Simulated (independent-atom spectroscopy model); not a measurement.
**X-ray reflectivity of ZnO / SiC**

Simulated: specular X-ray reflectivity by Parratt recursion with Névot-Croce roughness and Henke factors; no beam divergence or background; θ is the grazing angle of incidence, not 2θ. Photon energy 8047.8 eV; layers from the top.

```
layer  density (g/cm³)  thickness (nm)  roughness of its top (nm)
  ZnO             4.93            14.8                       0.55
  SiC             3.21       substrate                       0.93
```

(θ (°), log₁₀ R): (0.100, -0.01), (0.150, -0.01), (0.200, -0.02), (0.250, -0.03), (0.300, -0.23), (0.350, -0.72), (0.400, -1.53), (0.450, -1.87), (0.500, -1.80), (0.550, -1.95), (0.600, -2.29), (0.650, -2.71), (0.700, -2.83), (0.750, -2.76), (0.800, -2.81), (0.850, -3.01), (0.900, -3.31), (0.950, -3.52), (1.000, -3.52), (1.050, -3.51), (1.100, -3.59), (1.150, -3.79), (1.200, -4.01), (1.250, -4.13), (1.300, -4.14), (1.350, -4.17), (1.400, -4.27), (1.450, -4.44), (1.500, -4.60), (1.550, -4.69), (1.600, -4.73), (1.650, -4.79), (1.700, -4.89), (1.750, -5.03), (1.800, -5.16), (1.850, -5.25), (1.900, -5.31), (1.950, -5.39), (2.000, -5.49), (2.050, -5.62)

The reflectivity stays below one half from 0.35° on. Away from its ends the grid shows 2 minima deeper than 0.02 in log₁₀ R, and log₁₀ R is -5.6 at 2.05°.
